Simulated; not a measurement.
Relaxed Mg2Si (antifluorite type, space group Fm-3m):

```xyz
3
Lattice="0.0000 3.1627 3.1627 3.1627 0.0000 3.1627 3.1627 3.1627 0.0000" Properties=species:S:1:pos:R:3 pbc="T T T"
Si     0.0000     0.0000     0.0000
Mg     1.5814     1.5814     1.5814
Mg     4.7441     4.7441     4.7441
```

Two-dimensional scan of atom 2 (Mg, nearest neighbour Si at 2.739 Å; its periodic images, 4.5 Å or more away, move with it): u runs along (1.000, 0.000, 0.000), v along (0.000, 0.000, 1.000) (Cartesian). Cell and other atoms are fixed.

These are PBEsol (plane waves to 420 eV, PAW, scalar-relativistic) values and carry that method's errors. k mesh 10×10×10 (Γ-centred), Fermi-Dirac smearing 0.05 eV. E stands for the smeared free energy. As the smearing reaches across the gap at some points, energies and forces of such displacements shift with the k mesh and the smearing. Mg2Si was relaxed with its symmetry unable to fall. The PAW data are the program's earlier set. The zero of ΔE is the undisplaced structure. Axes are in Å.

**Question.** What ΔE (meV/cell) does the calculation give at all points of the grid u = -0.410, -0.205, 0.000, 0.205, 0.410 by v = -0.410, -0.205, 0.000, 0.205, 0.410?

**Answer.** ΔE (meV/cell), with u across and v down:

```
v \ u   -0.410  -0.205  0.000  0.205  0.410
------  ------  ------  -----  -----  -----
-0.410     790     473    370    473    790
-0.205     473     185     91    185    473
0.000      370      91      0     91    370
0.205      473     185     91    185    473
0.410      790     473    370    473    790
```

(For displaced atoms, the force is minus the slope of the energy, and its curvature is a force constant, which sets phonon frequencies.)
